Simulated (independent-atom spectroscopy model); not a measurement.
X-ray reflectivity of V / GaN

Model calculation of the specular X-ray reflectivity by Parratt recursion with Névot-Croce roughness and Henke factors; no beam divergence or background; θ is the grazing angle of incidence, not 2θ. Photon energy 6930.3 eV; layers from the top.

```csv
layer,density (g/cm³),thickness (nm),roughness of its top (nm)
V,5.92,35.4,0.86
GaN,6.15,substrate,0.93
```

```csv
θ (°),log₁₀ R
0.08,-0.02
0.11,-0.03
0.14,-0.04
0.17,-0.05
0.2,-0.07
0.23,-0.08
0.26,-0.10
0.29,-0.13
0.32,-0.16
0.35,-0.23
0.38,-0.38
0.41,-0.68
0.44,-0.98
0.47,-1.15
0.5,-1.41
0.53,-1.55
0.56,-1.65
0.59,-1.85
0.62,-2.02
0.65,-2.07
0.68,-2.16
0.71,-2.34
0.74,-2.47
0.77,-2.50
0.8,-2.57
0.83,-2.73
0.86,-2.87
0.89,-2.90
0.92,-2.94
0.95,-3.06
0.98,-3.23
1.01,-3.29
1.04,-3.30
1.07,-3.38
1.1,-3.53
1.13,-3.65
1.16,-3.66
1.19,-3.69
1.22,-3.81
1.25,-3.97
1.28,-4.03
1.31,-4.04
1.34,-4.10
1.37,-4.24
1.4,-4.37
1.43,-4.40
1.46,-4.42
1.49,-4.51
1.52,-4.67
1.55,-4.76
```

The reflectivity stays below one half from 0.38° on. Away from its ends the grid shows no minima deeper than 0.02 in log₁₀ R, and log₁₀ R is -4.8 at 1.55°.
